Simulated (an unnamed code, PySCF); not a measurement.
## ClPb+ (SMILES [Cl][Pb+]): values from several kinds of calculation

**Molecular properties.** Highest occupied level: -14.44 eV (B3LYP/def2-TZVPD, PySCF) [1]. Highest occupied level: -13.37 eV (PBE/def2-TZVPD, PySCF) [2]. Highest occupied level: -14.58 eV (PBE0/def2-TZVPD, PySCF) [2]. Highest occupied level: -13.72 eV (r2SCAN/def2-TZVPD, PySCF) [1]. Highest occupied level: -16.92 eV (ωB97X/def2-TZVPD, PySCF) [2]. Mean static polarisability: 41.7 bohr³ (B3LYP/def2-TZVPD, PySCF) [1]. Mean static polarisability: 42.6 bohr³ (PBE/def2-TZVPD, PySCF) [2]. Mean static polarisability: 41.7 bohr³ (PBE0/def2-TZVPD, PySCF) [2]. Mean static polarisability: 41.5 bohr³ (r2SCAN/def2-TZVPD, PySCF) [1]. Mean static polarisability: 41.6 bohr³ (ωB97X/def2-TZVPD, PySCF) [2]. Orbital gap: 5.31 eV (B3LYP/def2-TZVPD, PySCF) [1]. Orbital gap: 3.78 eV (PBE/def2-TZVPD, PySCF) [2]. Orbital gap: 5.72 eV (PBE0/def2-TZVPD, PySCF) [2]. Orbital gap: 4.38 eV (r2SCAN/def2-TZVPD, PySCF) [1]. Orbital gap: 9.97 eV (ωB97X/def2-TZVPD, PySCF) [2]. Vertical electron affinity (to the doublet; negative means unbound): 6.72 eV (CCSD(T)/CBS(def2-TZVPPD,def2-QZVPPD), the unnamed code) [3]. Vertical ionisation energy (to the doublet): 17 eV (CCSD(T)/CBS(def2-TZVPPD,def2-QZVPPD), the unnamed code) [3].

[1] gas phase, geometry PBE0-D3(BJ)/def2-TZVP. [2] gas phase, geometry B3LYP-D3(BJ)/def2-TZVP. [3] geometry B3LYP-D3(BJ)/def2-TZVP (unnamed code). Frozen core, no spin-orbit coupling.

Read each number with its level of theory.
